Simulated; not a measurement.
ZrSiO4 (zircon type, space group I4_1/amd)

```
ZrSiO4
1.0
   -3.33879     3.33879     3.01197
    3.33879    -3.33879     3.01197
    3.33879     3.33879    -3.01197
O Si Zr
8 2 2
Direct
  0.13587   0.31965   0.81621
  0.61413   0.93035   0.68379
  0.24656   0.93035   0.31621
  0.50344   0.31965   0.18379
  0.68035   0.86413   0.18379
  0.06965   0.75344   0.68379
  0.06965   0.38587   0.31621
  0.68035   0.49656   0.81621
  0.50000   0.50000   0.00000
  0.25000   0.75000   0.50000
  0.75000   0.25000   0.50000
  0.00000   0.00000   0.00000
```

This relaxed cell (volume V₀) is scaled evenly in all directions, its shape held. The atoms relax within the cell's symmetry.

These are PBE (plane waves to 420 eV, PAW, scalar-relativistic) values and carry that method's errors. k mesh 6×6×6 (Γ-centred), Fermi-Dirac smearing 0.05 eV. The energy includes the smearing's −TS. With the shape held, the modulus is that of even scaling; a crystal free to change shape is softer. The PAW data are the program's earlier set. ZrSiO4 is run without spin polarisation. ZrSiO4 was relaxed with its symmetry unable to fall. The zero of ΔE is the relaxed starting cell.

| V (Å³/atom) | ΔE (meV/atom) |
|---|---|
| 9.401 | 254.6 |
| 9.700 | 167.2 |
| 9.998 | 101.4 |
| 10.297 | 54.1 |
| 10.595 | 22.8 |
| 10.893 | 5.4 |
| 11.192 | 0.0 |
| 11.490 | 4.9 |
| 11.789 | 18.7 |
| 12.087 | 40.2 |
| 12.386 | 68.3 |
| 12.684 | 102.0 |
| 12.983 | 140.6 |

Task: What is the fitted pressure derivative B₀′?

Result: 4.5.

Task: What bulk modulus at fixed cell shape B₀ follows from a third-order Birch-Murnaghan fit?

Result: 207 GPa. Check by three points about V = 11.192 Å³/atom, step 0.298: d²E/dV² ≈ (5.4 − 2·0.0 + 4.9) meV / 0.298² = 0.116 eV/Å⁶, and V·d²E/dV² × 160.2 = 207 GPa.

(A scan under strain: stresses follow from slopes of the energy per volume, elastic moduli from its curvatures.)
